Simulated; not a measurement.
Q: Ge in space group Fd-3m (No. 227; Ge on 8b, Ge on 32e, Ge on 96g) is relaxed with PBEsol (plane waves, PAW). What lattice parameters of the conventional cell result?

A: a = 15.245 Å.

Q: Give the free coordinates with the occupied sites.

A: In one choice of origin and axes:

```
atom  site  symmetry       x       y       z
----  ----  --------  ------  ------  ------
Ge      8b      -43m  0.5000  0.5000  0.5000
Ge     32e       .3m  0.4080  0.4080  0.4080
Ge     96g       ..m  0.0575  0.0575  0.2546
```

Q: Is it a metal or does it have a gap at this level?

A: A gap of 0.73 eV, direct.

The first step of the workflow began from a Materials Project structure, measured or hypothetical. Its sites differ from those of the usual phase in this space group: another stacking or structure type. The PBEsol relaxation kept the symmetry of its start; its stability against distortions is not shown here. Scalar-relativistic: spin–orbit coupling is off unless named, which matters more the heavier the elements.

Potentials: the earlier of the program's two PAW sets. The files were generated under PBE; for other functionals the program regenerates the frozen cores, and for LDA and PBEsol the local potential too.
